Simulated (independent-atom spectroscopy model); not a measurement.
Electron backscattering and penetration of Sr₂GeO₄

Material: Sr₂GeO₄, density 4.95 g/cm³ (from a DFT-relaxed cell). Monte Carlo simulation with 6000 electron tracks, free-atom Dirac elastic cross sections and the Joy-Luo stopping power; no straggling, secondaries or channelling.

Input settings:

```yaml
task: "sem"
elements: ["Sr", "Ge", "O"]
counts: [2, 1, 4]
density: 4.95   # g/cm^3
beam_energy: [5, 25, 50]   # keV
tilt: 60   # deg
```

Beam tilt 60° from the normal.

| beam (keV) | backscatter coefficient | mean exit energy / beam energy | depth holding 99 % of tracks (nm) | median deposition depth (nm) | radius holding 90 % of exits (nm) |
| --- | --- | --- | --- | --- | --- |
| 5 | 0.49 | 0.75 | 170 | 43 | 110 |
| 25 | 0.50 | 0.78 | 2500 | 650 | 1500 |
| 50 | 0.50 | 0.78 | 7900 | 2100 | 4900 |

Run: 2.2 s of CPU time on 1 thread of Intel(R) Xeon(R) Processor @ 2.60GHz (shared host), peak memory 0.87 GiB.
